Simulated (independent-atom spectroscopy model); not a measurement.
**Ion backscattering of Mn₁₀Si₃Ge₃**

Material: Mn₁₀Si₃Ge₃, density 6.784 g/cm³ (from a DFT-relaxed cell). Simulated ion backscattering from a thin film (Rutherford cross sections with L'Ecuyer screening, mean atomic weights, no energy loss or resonances); ideal resolution, and atoms about as light as the ion give no peak.

Input settings:

```yaml
task: "rbs"
elements: ["Mn", "Si", "Ge"]
counts: [10, 3, 3]
density: 6.784   # g/cm^3
ion: "He"
ion_energy: 2.0   # MeV
scattering_angle: 150   # deg
```

Conditions: 2 MeV ⁴He ions, scattering angle 150°.

```tsv
energy (keV)	assignment	relative intensity	kinematic factor	cross section (b/sr)
1170	Si	9.2	0.5852	0.281
1523	Mn	100.0	0.7615	0.918
1628	Ge	49.3	0.8139	1.51
```
